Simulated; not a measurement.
Task: Monolayer Ti₂CF₂ (M2XT2 MXene (hcp sites)-type, P-3m1 in the vacuum cell, 5 atoms) is relaxed with DFT-PBE with PAW potentials. What in-plane lattice and thickness result?

Result: a = 2.976 Å; 5.07 Å between the outermost nuclei.

Electronic character: metallic. Work function: 5.23 eV. Highest zone-centre frequency: 20.13 THz. Dynamical stability at Γ: no clearly imaginary mode.

Here F sits straight above or below C (hcp sites). This is not the ground state: Ti₂CF₂ prefers F in the other hollow, in line with the Ti of the far side, and its lattice and thickness differ there. The layer was built on a layer type; whether it exists free-standing was not checked. Symmetry was held in the PBE relaxation. The run is not spin-polarised. Without spin polarisation and U, an open-shell compound can come out a false metal. As this level gives no gap, phonon frequencies hold no LO–TO term and depend on the k-mesh and smearing (Fermi–Dirac, 0.1 eV here).

Potentials: the later of the program's two PAW sets.
